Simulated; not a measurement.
Molecular dynamics on a 2×2×2 supercell (16 atoms) of HBr (Fm-3m), relaxed with r2SCAN+rVV10. Forces come from PBEsol in a plane-wave code: a Langevin thermostat at fixed volume, 200 K, steps of 1 fs. Classical nuclei, no spin polarisation; a few dozen steps show the first response, not equilibrium.

```yaml
crystal:
  lattice:
    - [0.0, 4.8199797048, 4.8199797048]
    - [4.8199797048, 0.0, 4.8199797048]
    - [4.8199797048, 4.8199797048, 0.0]
  atoms:
    - { symbol: H, position: [0.0, 0.0, 0.0] }
    - { symbol: Br, position: [0.25, 0.25, 0.25] }
    - { symbol: H, position: [0.0, 0.0, 0.5] }
    - { symbol: Br, position: [0.25, 0.25, 0.75] }
    - { symbol: H, position: [0.0, 0.5, 0.0] }
    - { symbol: Br, position: [0.25, 0.75, 0.25] }
    - { symbol: H, position: [0.0, 0.5, 0.5] }
    - { symbol: Br, position: [0.25, 0.75, 0.75] }
    - { symbol: H, position: [0.5, 0.0, 0.0] }
    - { symbol: Br, position: [0.75, 0.25, 0.25] }
    - { symbol: H, position: [0.5, 0.0, 0.5] }
    - { symbol: Br, position: [0.75, 0.25, 0.75] }
    - { symbol: H, position: [0.5, 0.5, 0.0] }
    - { symbol: Br, position: [0.75, 0.75, 0.25] }
    - { symbol: H, position: [0.5, 0.5, 0.5] }
    - { symbol: Br, position: [0.75, 0.75, 0.75] }
kpoints:
  mp_grid: { grid: [2, 2, 2] }
hamiltonian:
  xc: pbesol
scf:
  occupations: { method: fermi_dirac, width: 0.02 }
md:
  ensemble: nvt_langevin
  temperature: 200
  timestep: 1.0
  n_steps: 20
  initial_velocities: maxwell_boltzmann
  seed: 4945
```

Command: `dft run input.yaml --threads 4 --pin off --max-ram 3686MiB --backend cpu --events-out ev --progress --plain --runs-dir out`.

Task: It took 18 s on 4 threads of Arm Neoverse V2, with other jobs on the host. What peak of host memory did it reach?

Result: About 0.62 GiB.

```
step  t (fs)  T (K)  free energy F from step 0 (meV/atom)  kinetic energy (meV/atom)  largest force (eV/Å)
   0       0    188                                   0.0                       24.2                  0.00
   1       1    206                                  -0.6                       26.7                  0.14
   2       2    221                                  -2.6                       28.6                  0.29
   3       3    249                                  -6.2                       32.2                  0.45
   4       4    277                                 -12.0                       35.8                  0.62
   5       5    341                                 -20.5                       44.1                  0.81
   6       6    434                                 -33.0                       56.1                  1.04
   7       7    584                                 -51.6                       75.5                  1.31
   8       8    763                                 -78.2                       98.6                  1.59
   9       9   1054                                -115.3                      136.2                  1.85
  10      10   1397                                -165.2                      180.6                  2.07
  11      11   1852                                -229.4                      239.4                  2.11
  12      12   2410                                -307.2                      311.6                  1.88
  13      13   3026                                -390.0                      391.1                  2.01
  14      14   3476                                -455.7                      449.3                  4.58
  15      15   3665                                -489.3                      473.7                  9.42
  16      16   3849                                -523.4                      497.5                  9.33
  17      17   3958                                -551.1                      511.6                  9.40
  18      18   3588                                -524.1                      463.8                  7.25
  19      19   3266                                -478.1                      422.2                  9.98
  20      20   3527                                -525.8                      455.9                  7.75
```

The temperature goes from 188 K to 3527 K in 20 fs. The free energy ends below that of the starting lattice, which is therefore no minimum: the cell is distorting and heats up. By the last step the atoms have moved 1.01 Å in the root mean square, the drift of the whole cell taken out, 1.63 Å at most.

Positions (Å) and forces (eV/Å) at step 20:
```
H    0.435  -1.334  -0.487     2.694   6.682  -2.505
Br   2.413   2.428   2.431    -1.131   1.147  -2.028
H    1.915   3.025  -1.115     0.176  -0.527   0.398
Br   4.886   4.836   2.437    -0.922  -0.094  -0.318
H    2.050   1.127   2.877    -1.013  -1.390   0.210
Br   4.791   2.437   4.815    -0.286  -0.464  -0.369
H    4.432   1.161   2.118    -1.719   6.307  -1.668
Br   7.179   4.807   4.837     6.699   2.332  -2.179
H   -1.222   1.511   2.437     1.690  -1.257   0.578
Br   2.387   4.854   4.776     0.728  -0.357  -1.155
H    3.335   4.389   3.390    -0.037   1.115   1.459
Br   4.840   7.238   4.812    -2.815  -6.658   2.797
H    3.455   2.165   3.423     2.152   0.601   2.121
Br   4.797   4.819   7.225     1.731  -6.486   1.604
H    6.091   4.377   5.296    -6.282  -2.196   2.322
Br   7.256   7.206   7.241    -1.665   1.246  -1.266
```
